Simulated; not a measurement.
**How far is this TeSe2 from the hull?**

All numbers below come from an electronic-structure code, DFT PBE, scalar-relativistic, plane waves, PAW. Settings: cutoff 420 eV, Γ-centred meshes spaced at most about 0.3 Å⁻¹, and about 0.25 Å⁻¹ or finer for metals (2π included), Gaussian smearing. No spin polarisation.

The zero of energy is the elements' standard structures at the same level; no fitted shifts are applied.

Temperature and zero-point effects are left out. No dispersion correction is applied, so the spacing and binding between layers, chains or molecules are poorly described (C2), and this can change margins and order among such cells. Spin–orbit coupling, which can matter for Te, is left out. The reference forms of Se and Te are held partly by dispersion forces, which this level lacks.

The competitors are the elements and 3 reference phases of this chemical system (from databases or known types: Te3Se, TeSe, TeSe2), relaxed at the same level; other known phases may be missing.

The candidate was reached from: random cell.

```yaml
crystal:
  lattice:
    - [0.00000, 6.03141, 6.03141]
    - [6.03141, 0.00000, 6.03141]
    - [6.03141, 6.03141, 0.00000]
  atoms:
    - { symbol: Te, position: [0.62500, 0.62500, 0.62500] }
    - { symbol: Te, position: [0.62500, 0.62500, 0.12500] }
    - { symbol: Te, position: [0.62500, 0.12500, 0.62500] }
    - { symbol: Te, position: [0.12500, 0.62500, 0.62500] }
    - { symbol: Se, position: [0.12500, 0.12500, 0.12500] }
    - { symbol: Se, position: [0.12500, 0.12500, 0.62500] }
    - { symbol: Se, position: [0.12500, 0.62500, 0.12500] }
    - { symbol: Se, position: [0.62500, 0.12500, 0.12500] }
    - { symbol: Se, position: [0.75000, 0.75000, 0.75000] }
    - { symbol: Se, position: [0.50000, 0.50000, 0.50000] }
    - { symbol: Se, position: [0.00000, 0.00000, 0.00000] }
    - { symbol: Se, position: [0.25000, 0.25000, 0.25000] }
```

Task: Where does it stand against these competitors?

Result: Not the lowest form: another structure of the same formula lies lower. Its formation energy is 0.528 eV/atom. The lowest competing phase at this composition is this:

```tsv
phase	space group	source	share of atoms	ΔE_f (eV/atom)
TeSe2	C2 (No. 5)	Materials Project	1.0000	-0.010
```

The candidate lies 0.54 eV/atom above this phase. The candidate matches no cell in the subsets of the Crystallography Open Database and the Materials Project at hand. A phase this far over the hull is unlikely to be made. It holds Se–Se bonds in all directions (shortest 2.61 Å).
